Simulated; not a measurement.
NbN$_{3}$:
```xyz
4
Lattice="4.0711 0.0000 0.0000 0.0000 4.0711 0.0000 0.0000 0.0000 4.0711" Properties=species:S:1:pos:R:3 pbc="T T T"
Nb     0.0000     0.0000     0.0000
N      0.0000     2.0356     0.0000
N      2.0356     0.0000     0.0000
N      0.0000     0.0000     2.0356
```
The run is spin-polarised; directions of the spins, atom by atom: ↓ ↑ ↑ ↑.

Relaxed with PBEsol. Special points in fractions of this cell's reciprocal vectors: Γ (0.000, 0.000, 0.000); X (0.000, 0.500, 0.000); M (0.500, 0.500, 0.000); R (0.500, 0.500, 0.500).

List the band energies nearest the Fermi level at these points for plane-wave PAW PBEsol.

In eV from the Fermi level; about four levels below and three above (degenerate sets whole), none deeper than 8.9 eV; points with the same levels are listed once.

```json
[
 {"k": "Γ ↑", "below": "-2.12 -2.12 -2.12 -0.70 -0.70 -0.70", "above": "0.06 0.06 0.06"},
 {"k": "X ↑", "below": "-1.60 -1.60 -1.01 -0.10 -0.10", "above": "2.09 4.74 4.74"},
 {"k": "M ↑", "below": "-2.37 -2.37 -1.38 -1.38 -0.69", "above": "0.44 4.76 4.76"},
 {"k": "R ↑", "below": "-4.16 -4.16 -4.16 -4.03", "above": "0.45 0.45 0.45"},
 {"k": "Γ ↓", "below": "-0.94 -0.94 -0.94", "above": "0.98 0.98 0.98"},
 {"k": "X ↓", "below": "-1.43 -1.43 -0.43 -0.42 -0.42", "above": "0.59 1.26 1.26"},
 {"k": "M ↓", "below": "-3.66 -3.31 -1.36 -1.36", "above": "0.14 0.14 0.23"},
 {"k": "R ↓", "below": "-3.33 -3.19 -3.19 -3.19", "above": "2.31 2.31 2.31"}
]
```

Space group Pm-3m (ReO3 type). The start of the workflow was typed in or built on a structure type; neither database checked (COD, Materials Project) lists it. Its standing as an ambient phase is unchecked. The PBEsol relaxation kept the cubic symmetry of its start, which this spin order does not lower; its stability against distortions is not shown here. Spin order of the final state: ferrimagnetic, chosen from 4 collinear starts compared on coarse meshes (ties went to the first, and starts can fall back to one state), not a proven ground state. Its formation energy is positive at this level, so the cell may be metastable or incomplete. No Hubbard U is applied. Spin–orbit coupling is left out wherever it is not named.

Potentials: the earlier of the program's two PAW sets. The files were generated under PBE; for other functionals the program regenerates the frozen cores, and for LDA and PBEsol the local potential too.
